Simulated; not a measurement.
Starting cell, KNbO$_{3}$ (cubic perovskite):

```xyz
5
Lattice="4.0266 0.0000 0.0000 0.0000 4.0266 0.0000 0.0000 0.0000 4.0266" Properties=species:S:1:pos:R:3 pbc="T T T"
K      0.0000     0.0000     0.0000
Nb     2.0133     2.0133     2.0133
O      0.0000     2.0133     2.0133
O      2.0133     2.0133     0.0000
O      2.0133     0.0000     2.0133
```

In this cell atom 1 (K, nearest neighbour O at 2.847 Å; its periodic images, 4.0 Å or more away, move with it) is moved by u·(0.707, 0.707, 0.000) + v·(0.000, 0.000, 1.000); the rest is frozen.

These are PBE (plane waves to 420 eV, PAW, scalar-relativistic) values and carry that method's errors. k mesh 7×7×7 (Γ-centred), Fermi-Dirac smearing 0.05 eV. Energies are smeared free energies. KNbO3 is run without spin polarisation. KNbO3 was relaxed with its symmetry unable to fall. The PAW data are the program's earlier set. This is a high-temperature form of KNbO3.

Changes of ΔE (meV/cell) from the point u = 0.000 Å, v = 0.000 Å when one coordinate moves alone (two changes are said to add if the coupling is within 5 % of the smaller one, nearly so within 20 %):

```csv
point,change
"u = 0.000 Å, v = -0.430 Å",352.9
"u = 0.000 Å, v = -0.215 Å",85.0
"u = -0.430 Å, v = 0.000 Å",387.5
"u = -0.215 Å, v = 0.000 Å",87.0
"u = 0.215 Å, v = 0.000 Å",87.0
"u = 0.430 Å, v = 0.000 Å",387.5
"u = 0.000 Å, v = 0.215 Å",85.0
"u = 0.000 Å, v = 0.430 Å",352.9
```

Question: Do the two effects add at u = -0.215 Å, v = 0.215 Å? Give the computed change.

Answer: The sum of the single changes is 87.0 + (85.0) = 172.0; the calculation gives 182.1, so the coupling contributes 10.1 (under 20 % of the smaller single change, nearly additive).

Question: What is the change at u = -0.215 Å, v = -0.430 Å, where both move, and how far is it from the sum?

Answer: The sum of the single changes is 87.0 + (352.9) = 439.9; the calculation gives 482.1, so the coupling contributes 42.2 (over 20 % of the smaller single change, not additive).

Question: What is the change at u = 0.430 Å, v = 0.215 Å, where both move, and how far is it from the sum?

Answer: The sum of the single changes is 387.5 + (85.0) = 472.5; the calculation gives 510.9, so the coupling contributes 38.4 (over 20 % of the smaller single change, not additive).

(For displaced atoms, the force is minus the slope of the energy, and its curvature is a force constant, which sets phonon frequencies.)
